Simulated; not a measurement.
**Formation energy of FrF (zincblende structure)**

Level of theory: DFT, PBEsol, scalar-relativistic, no spin polarisation; plane waves to 600 eV with PAW datasets, 6×6×6 k-mesh, Gaussian smearing of 0.05 eV. The datasets are the program's generated set soft_2.

The cell came from substitution into a structure type; no database entry of this phase was matched, which doesn't show that none exists.

The structure is cubic, space group F-43m (No. 216). Conventional cell: a = 6.647 Å, b = 6.647 Å, c = 6.647 Å, α = 90.00°, β = 90.00°, γ = 90.00°. Fr (site symmetry -43m) is surrounded by 4 F at 2.88 Å. F (site symmetry -43m) is surrounded by 4 Fr at 2.88 Å. (Shells end 15 % past the nearest neighbour.)

The elements were computed in their standard states (gases as isolated molecules) with the same datasets, cutoff and functional (metals past bismuth relaxed, though not below 94.5 % of their measured volumes, the rest of the way estimated from pressure and bulk modulus). The standard states of At and Fr have never been measured, so computed structures stand in. Absolute energies hang on the potentials; compare differences alone.

Energy of the relaxed cell (2 atoms, smearing extrapolated to zero): -15347.397 eV. Elements, in eV/atom: Fr -14544.703, F -797.653.

Q: What is the formation energy?

A: [-15347.397 − (1 × -14544.703 + 1 × -797.653)] / 2 = -2.52 eV/atom, or -243 kJ per mole of atoms.

The value is for 0 K, without zero-point energy and without any correction for the binding of gas molecules. Uncorrected semilocal values for oxides, chalcogenides and halides often miss by tenths of an eV an atom. A negative value shows stability against the elements alone, not against other compounds or structures.

Formal charges Fr⁺, F⁻ balance and leave closed shells on every ion, so a band insulator is expected, and the gap is 4.06 eV.

Kohn–Sham gaps of semilocal functionals lie under measured ones, often by a third or more. For elements this heavy, spin–orbit coupling would shift levels and gaps; it isn't included here.

Cost: 5 of the runs behind this (PBEsol single point; inputs of 2 atoms) needed 1.5 to 7 s of wall time each (median 1.8 s), on 4 threads of Arm Neoverse V1. Launch command: `dft run input.yaml --threads 4 --pin off --max-ram 4096MiB --backend cpu --events-out ev --progress --plain --runs-dir out`. The hosts were shared, and the program was a development build.
